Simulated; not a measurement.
The relaxed structure here is a generated cell of Rh: the first start was made by a random draw of sites in a space group, and the end was not matched to a known phase here, so it may be hypothetical. Known forms of Rh include space group No. 225.

A relaxed structure of Rh. All values below come from PBEsol (plane waves to 420 eV, PAW, scalar-relativistic).

```cif
data_Rh4
_chemical_formula_sum 'Rh4'
_space_group_name_H-M_alt 'P 1'
_space_group_IT_number 1
_cell_length_a 3.72648
_cell_length_b 3.72648
_cell_length_c 5.27185
_cell_angle_alpha 90.000
_cell_angle_beta 90.000
_cell_angle_gamma 120.000
loop_
_space_group_symop_operation_xyz
  'x, y, z'
loop_
_atom_site_label
_atom_site_type_symbol
_atom_site_fract_x
_atom_site_fract_y
_atom_site_fract_z
_atom_site_occupancy
Rh1 Rh 0.66667 0.33333 0.25000 1
Rh2 Rh 0.33333 0.66667 0.75000 1
Rh3 Rh 0.00000 0.00000 0.00000 1
Rh4 Rh 0.00000 0.00000 0.50000 1
```

Question: Determine the symmetry and give the standard cell with its independent sites.

Answer: Space group P6₃/mmc (No. 194); a = 3.726 Å, b = 3.726 Å, c = 5.272 Å, α = 90.00°, β = 90.00°, γ = 120.00°

| atom | site | symmetry | x | y | z |
|---|---|---|---|---|---|
| Rh | 2d | -6m2 | 0.6667 | 0.3333 | 0.2500 |
| Rh | 2a | -3m. | 0.0000 | 0.0000 | 0.0000 |

Question: Give the shortest distances between elements (the closest pairs, up to four, under 3.6 Å).

Answer: Rh–Rh 2.52 Å.

Volume per atom: 15.85 Å³
Density: 10.78 g/cm³
Band gap: no gap (metallic)
Density of states at the Fermi level: about 1.6 states/eV/atom (0.05 eV Fermi–Dirac broadening, 14×14×9 k-mesh)

No spin polarisation in the result.

The run could not lose the symmetry of its start, so the end can be a saddle point.

All atoms sit on sites fixed by symmetry, so only the cell could relax.
